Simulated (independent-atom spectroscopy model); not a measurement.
Calculated for a thin film: kinematic factor at the mean atomic weight, Rutherford cross section in the laboratory frame with L'Ecuyer screening, area = atoms × cross section. Energy loss, isotope splitting and nuclear resonances are left out, resolution is ideal, and atoms about as light as the ion give no peak. Conditions: 3 MeV ⁷Li ions, scattering angle 160°.

**Question.** Which composition gives this spectrum?

```csv
energy (keV),relative intensity
482,2.0
2581,100.0
```

In this model the signal per atom, relative to the largest, is 0.00816 for the peak at 482, 1.00 for the peak at 2581.

A. Ta₂O₅
B. TaO
C. TaO₂
D. Ta₆O

**Answer.** A. Assignments: 482 O, 2581 Ta. Intensity over signal per atom gives O 2.0/0.00816 ≈ 250, Ta 100.0/1.00 ≈ 100, in the ratio 5 : 2.
